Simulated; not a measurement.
According to plane-wave PAW PBE, AlCrB in the orthorhombic phase (Cmcm; Al on 4c, B on 4c, Cr on 4c) relaxes to a = 3.002 Å, b = 13.893 Å, c = 2.967 Å. Against the elements it lies at -36 kJ/mol-atom, with no fitted shifts.

Electronic character: metallic (no gap). The magnetic state found is non-magnetic (starting moments vanished).

The start of the workflow was typed in or built on a structure type; neither database checked (COD, Materials Project) lists it. Whether it is the stable phase at ambient conditions was not checked. The cell was relaxed with PBE under the symmetry of its start; whether a distortion lowers the energy is not shown. The workflow began spin-polarised and lost its moments. The references are the lowest solids computed at this level, not always the standard phases.

Potentials: the earlier of the program's two PAW sets.
